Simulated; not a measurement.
Sb$_{2}$Mo:
```
Sb2Mo
1.0
    1.71227    -6.43660     0.00000
    1.71227     6.43660     0.00000
    0.00000     0.00000     5.93854
Mo Sb
2 4
Direct
  0.90191   0.09809   0.50006
  0.09809   0.90191   0.00006
  0.56074   0.43926   0.36025
  0.43926   0.56074   0.86025
  0.29229   0.70771   0.21470
  0.70771   0.29229   0.71470
```

Relaxed with r²SCAN.

Q: Map the electron localisation function on the plane through (0.902, 0.098, 0.500) spanned by u = [0, 0, 1] and v = [1, -1, 0] in lattice vectors, from plane-wave PAW r²SCAN.

A: x is the fraction of u, y of v (the angle between them is 90°; rows are the nearest grid lines); atoms in the plane: Mo at (0.00, 0.00), Mo at (0.50, 0.20), Sb at (0.86, 0.66), Sb at (0.36, 0.54), Sb at (0.71, 0.39), Sb at (0.21, 0.81).
```
y \ x   0.000  0.100  0.167  0.267  0.367  0.467  0.533  0.633  0.733  0.833  0.900   1.00
------  -----  -----  -----  -----  -----  -----  -----  -----  -----  -----  -----  -----
1.00    0.289  0.724  0.343  0.267  0.203  0.092  0.059  0.094  0.212  0.369  0.738  0.289
0.925   0.385  0.190  0.381  0.498  0.172  0.035  0.054  0.263  0.489  0.272  0.190  0.385
0.850   0.481  0.402  0.189  0.209  0.400  0.196  0.075  0.118  0.194  0.168  0.158  0.481
0.775   0.592  0.289  0.086  0.087  0.415  0.460  0.224  0.129  0.161  0.245  0.392  0.592
0.700   0.453  0.550  0.350  0.361  0.392  0.346  0.361  0.556  0.376  0.122  0.141  0.453
0.625   0.359  0.245  0.136  0.341  0.438  0.517  0.420  0.391  0.329  0.072  0.086  0.359
0.550   0.408  0.412  0.450  0.137  0.050  0.193  0.374  0.139  0.155  0.412  0.488  0.408
0.450   0.347  0.276  0.375  0.414  0.425  0.666  0.696  0.344  0.274  0.446  0.564  0.347
0.375   0.206  0.075  0.076  0.069  0.068  0.348  0.423  0.102  0.029  0.272  0.412  0.206
0.300   0.045  0.161  0.335  0.471  0.299  0.238  0.342  0.628  0.578  0.464  0.198  0.045
0.225   0.042  0.087  0.230  0.252  0.367  0.686  0.672  0.428  0.250  0.196  0.098  0.042
0.150   0.212  0.155  0.190  0.179  0.220  0.664  0.728  0.203  0.232  0.347  0.298  0.212
0.0750  0.397  0.188  0.138  0.374  0.321  0.261  0.259  0.242  0.328  0.125  0.101  0.397
0.000   0.289  0.724  0.343  0.267  0.203  0.092  0.059  0.094  0.212  0.369  0.738  0.289
```

The density is the valence pseudo-density with augmentation charge, so density and ELF within about 1 Å of a nucleus are not all-electron values.

Space group Cmc2_1. The start of the workflow was typed in or built on a structure type; neither database checked (COD, Materials Project) lists it. Whether it is the stable phase at ambient conditions was not checked. The r²SCAN relaxation kept the symmetry of its start; whether a distortion lowers the energy is not shown. The run is not spin-polarised. The volume moved by -16 % from the start of the relaxation. Spin–orbit coupling is left out wherever it is not named.

Potentials: the earlier of the program's two PAW sets. The files were generated under PBE; for other functionals the program regenerates the frozen cores, and for LDA and PBEsol the local potential too.
